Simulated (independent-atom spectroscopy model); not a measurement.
## Mg₆Si₇Ni₁₆: X-ray fluorescence

Material: Mg₆Si₇Ni₁₆, density 6.062 g/cm³ (from a DFT-relaxed cell). Calculated with the Sherman equation for a thick sample under monochromatic light: primary fluorescence only, ideal detector. Only a fixed set of main lines is modelled (Kα, Kβ; from Sc Lℓ, Lη, Lα, Lβ1-4,6,15, Lγ1-3; from Gd Mα and Mβ, which are rough), and Siegbahn partners within 80 eV are merged at their weighted mean. Lines under 1 keV or 0.3 % are left out.

Conditions: 30 keV photons, incidence 60°, take-off 40° from the surface.

```
energy (keV)  assignment  relative intensity  depth (μm)
       7.472    Ni Kα1,2               100.0          16
       8.265    Ni Kβ1,3                17.5          20
```

The depth is the 1/e sampling depth of each line in this geometry.

No peak is listed for Mg, Si: its lines are not excited, lie outside the range or fall under the cut.
